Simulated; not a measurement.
BeSe:
```yaml
crystal:
  lattice:
    - [0.00000, 2.58091, 2.58091]
    - [2.58091, 0.00000, 2.58091]
    - [2.58091, 2.58091, 0.00000]
  atoms:
    - { symbol: Se, position: [0.75000, 0.75000, 0.75000] }
    - { symbol: Be, position: [0.00000, 0.00000, 0.00000] }
```

Tensor components refer to the Cartesian frame of this cell.

**Question.** Give the proper piezoelectric stress tensor with relaxed ions from plane-wave PAW r²SCAN.

**Answer.** In C/m², rows x, y, z, Voigt columns; mesh uncertainty up to 0.00.
```
0.00  0.00  0.00  0.26  0.00  0.00
0.00  0.00  0.00  0.00  0.26  0.00
0.00  0.00  0.00  0.00  0.00  0.26
```

The elastic tensor of the same run (GPa):

```json
[
 {"": "1", "1": "135", "2": "52.3", "3": "52.3", "4": "0.0", "5": "0.0", "6": "0.0"},
 {"": "2", "1": "52.3", "2": "135", "3": "52.3", "4": "0.0", "5": "0.0", "6": "0.0"},
 {"": "3", "1": "52.3", "2": "52.3", "3": "135", "4": "0.0", "5": "0.0", "6": "0.0"},
 {"": "4", "1": "0.0", "2": "0.0", "3": "0.0", "4": "70.6", "5": "0.0", "6": "0.0"},
 {"": "5", "1": "0.0", "2": "0.0", "3": "0.0", "4": "0.0", "5": "70.6", "6": "0.0"},
 {"": "6", "1": "0.0", "2": "0.0", "3": "0.0", "4": "0.0", "5": "0.0", "6": "70.6"}
]
```

**Question.** Convert to strain constants d = e·S.

**Answer.** In pC/N:
```
0.0  0.0  0.0  3.7  0.0  0.0
0.0  0.0  0.0  0.0  3.7  0.0
0.0  0.0  0.0  0.0  0.0  3.7
```

Space group F-43m (zinc blende). The r²SCAN relaxation kept the symmetry of its start; phonons on a q-mesh show no instability.

Potentials: the later of the program's two PAW sets.
